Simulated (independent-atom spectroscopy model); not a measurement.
## X-ray reflectivity of MoS₂ / ZrO₂ / Si

Model calculation of the specular X-ray reflectivity by Parratt recursion with Névot-Croce roughness and Henke factors; no beam divergence or background; θ is the grazing angle of incidence, not 2θ. Photon energy 8047.8 eV; layers from the top.

| layer | density (g/cm³) | thickness (nm) | roughness of its top (nm) |
| --- | --- | --- | --- |
| MoS₂ | 4.34 | 16.6 | 0.48 |
| ZrO₂ | 5.31 | 3.51 | 0.18 |
| Si | 2.33 | substrate | 0.69 |

```tsv
θ (°)	log₁₀ R
0.1	-0.02
0.15	-0.03
0.2	-0.04
0.25	-0.09
0.3	-0.29
0.35	-1.52
0.4	-1.26
0.45	-1.38
0.5	-2.35
0.55	-2.39
0.6	-1.96
0.65	-2.19
0.7	-3.13
0.75	-3.16
0.8	-2.63
0.85	-2.73
0.9	-3.34
0.95	-4.03
1	-3.33
1.05	-3.27
1.1	-3.62
1.15	-4.14
1.2	-3.95
1.25	-3.87
1.3	-4.10
1.35	-4.31
1.4	-4.20
1.45	-4.24
1.5	-4.60
1.55	-4.89
1.6	-4.51
1.65	-4.40
1.7	-4.66
1.75	-5.46
1.8	-5.20
1.85	-4.76
1.9	-4.76
1.95	-5.15
2	-6.14
2.05	-5.52
```

The reflectivity stays below one half from 0.35° on. Away from its ends the grid shows 9 minima deeper than 0.02 in log₁₀ R, and log₁₀ R is -5.5 at 2.05°.
